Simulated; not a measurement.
Stress against strain in Ti2Cd

```xyz
3
Lattice="-1.4325 1.4325 6.7100 1.4325 -1.4325 6.7100 1.4325 1.4325 -6.7100" Properties=species:S:1:pos:R:3 pbc="T T T"
Ti    0.0000    0.0000    4.3481
Ti    0.0000    0.0000    9.0719
Cd    0.0000    0.0000    0.0000
```

Atom numbers follow the list: Ti1, Ti2, Cd3.

The geometry is COD entry 1525205, unchecked; take it as a test cell.

The calculation used DFT, LDA, all-electron LAPW, scalar-relativistic.

Settings: a Γ-centred 16×16×16 k mesh, Fermi–Dirac smearing of 0.08 eV, basis error target 1 meV/atom, no spin polarisation.

The strain is applied along the Cartesian axes of the cell as listed (the other components stay zero). Fractional coordinates are held (clamped ions).

σ is the change of stress from the unstrained cell, whose pressure is -8.11 GPa (positive in compression); in σ tension is positive, so slopes are stress–strain coefficients at that pressure. In a metal the k mesh adds noise.

Only quantities that a quadratic follows smoothly over the whole series are listed; rougher ones are left out.

```csv
εxx = εyy,σzz (GPa),σxx (GPa)
-0.0200,-2.72,-4.19
-0.0100,-1.31,-1.97
0.0000,0.00,0.00
0.0200,2.33,3.32
```

Q: Fit the series and read off the stiffness at zero strain.

A: Least-squares fits y = p0 + p1 x + p2 x² to the rows give σzz (GPa): p1 = 126, p2 = -490; σxx (GPa): p1 = 188, p2 = -1100. So C13 + C23 = 126 GPa and C11 + C12 = 188 GPa, for these axes.

Q: One run, at εxx = εyy = 0.0100, is withheld. Predict its row.

A: The fits give 1.21, 1.77; the run gave 1.21, 1.76.

Time and hardware: 5 timed runs behind this (inputs of 3 atoms) took 2 to 3.1 min of wall time each (median 2.1 min), on one thread of Arm Neoverse V1 or Arm Neoverse V2. Launch command: `dft run input.yaml --threads 1 --pin off --max-ram 4096MiB --backend cpu --events-out ev --progress --plain --runs-dir out`. The hosts were shared, so the times are rough. The program was a development build.
